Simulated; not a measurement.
ReB2 in space group P6_3/mmc (No. 194; Re on 2c, B on 4f) at seven volumes, plane-wave PAW PBE, shape and atoms relaxed at each. One row is withheld.

```
V (Å³/atom)  P (GPa)
-----------  -------
8.339              ?
8.614          23.31
8.889          10.75
9.164          -0.01
9.439          -9.22
9.714         -17.10
9.989         -23.84
```

Question: Fit the shown pressures and predict the withheld one.

Answer: P = (3/2)B₀(x^(7/2) − x^(5/2))[1 + (3/4)(B′ − 4)(x − 1)] with x = (V₀/V)^(2/3). Least squares on the six rows gives V₀ = 9.164 Å³/atom, B₀ = 331 GPa, B′ = 4.19. At V = 8.339, x = 1.0649 and P = 38.07 GPa. The run itself gave 37.98 GPa.

The workflow started from a Materials Project entry (that database holds measured and hypothetical structures alike); the Crystallography Open Database files this formula in space group No. 194, but the cells were not matched. Its standing as an ambient phase is unchecked. Symmetry was held in the PBE relaxation; of distortions, only those at the zone centre were tested. The run is not spin-polarised. Spin–orbit coupling is left out wherever it is not named.

Potentials: the later of the program's two PAW sets.
